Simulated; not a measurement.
MoSe2:
```xyz
9
Lattice="5.8917 0.0000 0.0000 -2.9459 5.1024 0.0000 0.0000 0.0000 33.0000" Properties=species:S:1:pos:R:3 pbc="T T F"
Se    -1.9333     3.3486    14.7520
Se     1.0126     1.7538    14.7520
Se     3.8666     0.0000    14.7520
Mo     2.1078     3.6507    16.4011
Mo    -0.8381     1.4517    16.4011
Mo     1.6762     0.0000    16.4011
Se     0.0000     0.0000    18.2480
Se     0.0000     3.4016    17.9338
Se     2.9459     1.7008    17.9338
```
The layer is periodic in x and y and isolated along z.

Relaxed with PBE. Special points in fractions of this cell's reciprocal vectors: Γ (0.000, 0.000, 0.000); M (0.500, 0.000, 0.000); K (0.333, 0.333, 0.000).

Q: List the band energies nearest the Fermi level at these points for PBE with spin–orbit coupling (plane waves, PAW).

A: In eV from the Fermi level; about four levels below and three above (degenerate sets whole), none deeper than 8.9 eV; points with the same levels are listed once.

| k | below | above |
|---|---|---|
| Γ | -0.18 -0.18 -0.02 -0.02 | 0.07 0.07 0.21 0.21 |
| M | -0.83 -0.83 -0.71 -0.71 | 0.32 0.32 0.38 0.38 |
| K | -1.13 -1.06 -1.05 -1.05 | 0.20 0.20 0.42 |

Space group P31m (trimerised 1T (√3×√3)-type). The layer was typed in or built on a layer type; whether it exists free-standing was not checked. Symmetry was held in the PBE relaxation; its stability against distortions is not shown here. No spin polarisation was allowed. The bands do not overlap on the 12 × 12 k-mesh: a small gap of 0.08 eV is left, and semilocal functionals tend to make gaps too small. The Fermi level lies inside this gap, where its exact place depends on the smearing.

Potentials: the later of the program's two PAW sets.
